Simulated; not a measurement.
Input and command of a calculation (plane waves; scalar-relativistic PAW potentials unless the input names others):

```yaml
crystal:
  lattice:
    - [2.6077717338, 1.5055977125, 4.0844525624]
    - [-2.6077717338, 1.5055977125, 4.0844525624]
    - [0.0, -3.011195425, 4.0844525624]
  atoms:
    - { symbol: Hf, position: [0.62654462, 0.62654462, 0.62654462] }
    - { symbol: Hf, position: [0.37345538, 0.37345538, 0.37345538] }
    - { symbol: Al, position: [0.0, 0.5, 0.0] }
    - { symbol: Al, position: [0.5, 0.0, 0.0] }
    - { symbol: Al, position: [0.0, 0.0, 0.5] }
    - { symbol: Ni, position: [0.0, 0.0, 0.0] }
basis:
  ecutwfc: 420
kpoints:
  mp_grid: { grid: [12, 12, 12], kspacing: 0.3 }
hamiltonian:
  xc: pbe
scf:
  occupations: { method: gaussian, width: 0.1 }
  max_iter: 50
output:
  forces: true
  eigenvalues: true
  stress: true
```

```bash
dft run input.yaml --threads 1 --pin off --max-ram 2560MiB --backend cpu --events-out ev --progress --plain --runs-dir out
```

What is wrong with this input?

The program refuses it, because of a mesh typed together with a spacing (kpoints.mp_grid.kspacing: not typed → 0.3). Without that key it is accepted.

Abridged log:
```
Error: invalid value for `kpoints.mp_grid.kspacing`: mutually exclusive with `grid` — set one or the other
```